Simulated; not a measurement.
# Computed energy over volume and axial ratio: PbI2 (space group R-3m)

PbI2 (space group R-3m)

```cif
data_I6Pb3
_chemical_formula_sum 'Pb3 I6'
_space_group_name_H-M_alt 'R-3m :H'
_space_group_IT_number 166
_space_group_name_Hall '-R 3 2"'
_cell_length_a 4.56122
_cell_length_b 4.56122
_cell_length_c 21.28432
_cell_angle_alpha 90.000
_cell_angle_beta 90.000
_cell_angle_gamma 120.000
loop_
_atom_site_label
_atom_site_type_symbol
_atom_site_symmetry_multiplicity
_atom_site_Wyckoff_symbol
_atom_site_fract_x
_atom_site_fract_y
_atom_site_fract_z
_atom_site_occupancy
Pb1 Pb 3 a 0.00000 0.00000 0.00000 1
I1 I 6 c 0.00000 0.00000 0.24499 1
```
(The calculation used a cell of 3 atoms; values per cell refer to that cell.)

Two coordinates are scanned: the volume, and the ratio of the stretch along z (the conventional c axis) to the stretch across it. Atoms keep their fractional coordinates.

All values below come from r2SCAN+rVV10 (plane waves to 500 eV, PAW, scalar-relativistic). k mesh 9×9×9 (Γ-centred), Fermi-Dirac smearing 0.05 eV. Energies are smeared free energies. Compression counts positive. As the atoms are clamped, bonds stretch with the cell, which overstates energies and stresses. PbI2 was relaxed with its symmetry unable to fall. Spin-orbit coupling is left out, though I and Pb are heavy. The zero of ΔE is the relaxed starting cell.

ΔE (eV/atom), with V/V₀ across and (c/a)/(c/a)₀ down:

```
(c/a)/(c/a)₀ \ V/V₀   0.960   0.980   1.000   1.020   1.040
-------------------  ------  ------  ------  ------  ------
0.880                0.0219  0.0173  0.0160  0.0177  0.0220
0.940                0.0107  0.0057  0.0041  0.0055  0.0096
1.000                0.0064  0.0015  0.0000  0.0015  0.0057
1.060                0.0100  0.0054  0.0042  0.0060  0.0105
1.120                0.0218  0.0178  0.0171  0.0194  0.0244
```

P (GPa), with V/V₀ across and (c/a)/(c/a)₀ down:

```csv
(c/a)/(c/a)₀ \ V/V₀,0.960,0.980,1.000,1.020,1.040
0.880,1.21,0.54,-0.05,-0.58,-1.05
0.940,1.27,0.60,0.01,-0.53,-1.01
1.000,1.26,0.59,-0.01,-0.54,-1.02
1.060,1.20,0.53,-0.07,-0.60,-1.08
1.120,1.09,0.43,-0.17,-0.69,-1.16
```

Key numbers:

| Item | Result |
|---|---|
| Modulus against c/a change at fixed volume, (3/4V)·∂²E/∂(ln c/a)² (fit, atoms clamped) | 6.5 GPa, an upper bound as the atoms could relax |
| Lowest place on the grid | V/V₀ = 1.000, (c/a)/(c/a)₀ = 1.000 (0.0 meV/atom) |
| Highest place on the grid | V/V₀ = 1.040, (c/a)/(c/a)₀ = 1.120 (24.4 meV/atom) |

The 25 points together took very roughly 14 core-minutes.

(Under strain, the slope of the energy per volume gives the stress and its curvature an elastic modulus.)
